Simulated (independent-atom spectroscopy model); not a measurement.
Electron backscattering and penetration of V₂CuO₆

Material: V₂CuO₆, density 3.762 g/cm³ (from a DFT-relaxed cell). Monte Carlo simulation with 6000 electron tracks, free-atom Dirac elastic cross sections and the Joy-Luo stopping power; no straggling, secondaries or channelling.

Beam tilt 60° from the normal.

```
beam (keV)  backscatter coefficient  mean exit energy / beam energy  depth holding 99 % of tracks (nm)  median deposition depth (nm)  radius holding 90 % of exits (nm)
         5                     0.41                            0.72                                210                            53                                140
        10                     0.41                            0.73                                650                           180                                450
        15                     0.43                            0.73                               1300                           350                                930
```

Run: 0.77 s of CPU time on 1 thread of Intel(R) Xeon(R) Processor @ 2.60GHz (shared host), peak memory 0.87 GiB.
